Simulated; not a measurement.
Sc2Pd: course of a relaxation

Computed with DFT PBE, scalar-relativistic, plane waves, PAW. Run with 420 eV cutoff, 12×12×12 k-mesh, Gaussian smearing of 0.10 eV, no spin polarisation.

What was changed in Al2Pd: Al → Sc on all its sites, cell and atoms relaxed.

Input:

```yaml
crystal:
  lattice:
    - [0.0, 3.2489701352, 3.2489701352]
    - [3.2489701352, 0.0, 3.2489701352]
    - [3.2489701352, 3.2489701352, 0.0]
  atoms:
    - { symbol: Sc, position: [0.25, 0.25, 0.25] }
    - { symbol: Sc, position: [0.75, 0.75, 0.75] }
    - { symbol: Pd, position: [0.0, 0.0, 0.0] }
basis:
  ecutwfc: 420
kpoints:
  mp_grid: { grid: [12, 12, 12] }
hamiltonian:
  xc: pbe
scf:
  occupations: { method: gaussian, width: 0.1 }
output:
  forces: true
  stress: true
  eigenvalues: true
relax:
  adjacent_minimum: "off"
  f_tol: 0.01
  max_steps: 60
  cell: { stress_tol: 0.1 }
```

F is the free energy. Steps run on the plane waves of an earlier cell, but the last one, and at times one on the way, on a freshly chosen basis, so a repeated geometry can differ a little in energy.

Steps:

| step | F − F(1) (eV) | largest force component (eV/Å) | V (Å³/atom) | P (GPa) |
| --- | --- | --- | --- | --- |
| 1 | 0.0000 | 0.000 | 22.864 | -0.23 |
| 2 | -0.0001 | 0.000 | 22.736 | 0.19 |
| 3 | -0.0002 | 0.000 | 22.793 | 0.00 |
| 4 | -0.0002 | 0.000 | 22.793 | 0.00 |

Relaxed structure:

```cif
data_structure
_symmetry_space_group_name_H-M 'P 1'
_symmetry_Int_Tables_number 1
_cell_length_a 4.5900
_cell_length_b 4.5900
_cell_length_c 4.5900
_cell_angle_alpha 60.000
_cell_angle_beta 60.000
_cell_angle_gamma 60.000
_cell_volume 68.38
loop_
_atom_site_label
_atom_site_type_symbol
_atom_site_fract_x
_atom_site_fract_y
_atom_site_fract_z
_atom_site_occupancy
Sc1 Sc 0.25000 0.25000 0.25000 1
Sc2 Sc 0.75000 0.75000 0.75000 1
Pd1 Pd 0.00000 0.00000 0.00000 1
```

It takes space group Fm-3m (No. 225, cubic). The conventional cell has a = 6.491 Å, b = 6.491 Å, c = 6.491 Å, α = 90.00°, β = 90.00°, γ = 90.00°. Sc (site symmetry -43m) has 4 Pd at 2.81 Å as nearest neighbours. Pd (site symmetry m-3m) has 8 Sc at 2.81 Å as nearest neighbours.

The run converged. The run took of the order of 12 core-seconds.